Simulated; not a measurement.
KI (rock salt), relaxed and computed with several functionals (plane waves, PAW). Much of their spread follows the volume that each gives.

```json
[
 {"functional": "PBE", "V (Å³/atom)": "46.31", "B₀ by P(V) fit (GPa)": "10.6"},
 {"functional": "LDA", "V (Å³/atom)": "39.61", "B₀ by P(V) fit (GPa)": "?"},
 {"functional": "HSE06", "V (Å³/atom)": "45.57", "B₀ by P(V) fit (GPa)": "11.1"},
 {"functional": "r²SCAN", "V (Å³/atom)": "44.58", "B₀ by P(V) fit (GPa)": "12.4"}
]
```

**Question.** Fit a straight line to ln B₀ against ln V and predict the withheld value.

**Answer.** Least squares on the 3 shown rows: ln B₀ = -4.17 × ln V + (18.347), with a scatter of 1 %. For LDA this gives 20.2. The run itself gave 16.0. LDA's volume (39.61 Å³/atom) lies far below the fitted range (44.58 to 46.31), so this is a long extrapolation from three close points, and their small scatter doesn't bound its error.

All cells were relaxed under the symmetry of their starts (and spin orders); stability against distortions was not tested throughout. Scalar-relativistic: spin–orbit coupling is off unless named, which matters more the heavier the elements.

Potentials: the later of the program's two PAW sets.

The program is a plane-wave DFT code.
